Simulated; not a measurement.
The relaxed structure here is a generated cell of SiC: the first start was made by placing the elements on the sites of a structure type, and the end was not matched to a known phase here, so it may be hypothetical. Known forms of SiC include space group No. 186, 216.

One stationary structure of SiC. Space group Pm-3m (No. 221), AFLOW prototype AB_cP6_221_c_d (as in NbO). These are r2SCAN (plane waves to 500 eV, PAW, scalar-relativistic) values and carry that method's errors.

```xyz
6
Lattice="3.8620 0.0000 0.0000 0.0000 3.8620 0.0000 0.0000 0.0000 3.8620" Properties=species:S:1:pos:R:3 pbc="T T T"
C      0.0000     1.9310     1.9310
C      1.9310     1.9310     0.0000
C      1.9310     0.0000     1.9310
Si     1.9310     0.0000     0.0000
Si     0.0000     0.0000     1.9310
Si     0.0000     1.9310     0.0000
```

- Volume per atom = 9.60 Å³
- Band gap = no gap (metallic)
- Density of states at the Fermi level = about 0.62 states/eV/atom (0.05 eV Fermi–Dirac broadening, 12×12×12 k-mesh)
- Shortest distances = C–Si 1.93 Å; C–C 2.73 Å; Si–Si 2.73 Å
- k-mesh = 12×12×12

Band energies at high-symmetry points (eV from the Fermi level; labels of this space group; no spin-orbit coupling), from −5 eV up to 1.4 eV:

```json
[
 {"point": "Γ", "energies": "-4.80 -4.80 -4.80 -4.80 0.65 0.65 0.65 1.30 1.30"},
 {"point": "X", "energies": "-2.20 -0.25 -0.01 -0.01 1.02"},
 {"point": "M", "energies": "-3.32 -3.10 -2.21 -1.79 -1.71"},
 {"point": "R", "energies": "-1.51 -1.51 -1.51"}
]
```

The run was not spin-polarised, so magnetism was not tested.

The run could not lose the symmetry of its start: the end is stationary, and may be a saddle point rather than a minimum.

All atoms sit on sites fixed by symmetry, so only the cell could relax.
